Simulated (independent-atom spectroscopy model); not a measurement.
Simulated ion backscattering from a thin film (Rutherford cross sections with L'Ecuyer screening, mean atomic weights, no energy loss or resonances); ideal resolution, and atoms about as light as the ion give no peak. Conditions: 1 MeV ⁴He ions, scattering angle 160°.

Q: Every element of the compound shows at least one peak. Which elements are present, and in what ratio?

| energy (keV) | relative intensity |
| --- | --- |
| 77 | 2.5 |
| 371 | 13.7 |
| 615 | 29.9 |
| 783 | 100.0 |

In this model the signal per atom, relative to the largest, is 0.00504 for the peak at 77, 0.0684 for the peak at 371, 0.299 for the peak at 615, 1.00 for the peak at 783.

A: Li₅CuSO₂. Assignments: 77 Li, 371 O, 615 S, 783 Cu. Intensity over signal per atom gives Li 2.5/0.00504 ≈ 500, O 13.7/0.0684 ≈ 200, S 29.9/0.299 ≈ 100, Cu 100.0/1.00 ≈ 100, in the ratio 5 : 2 : 1 : 1.
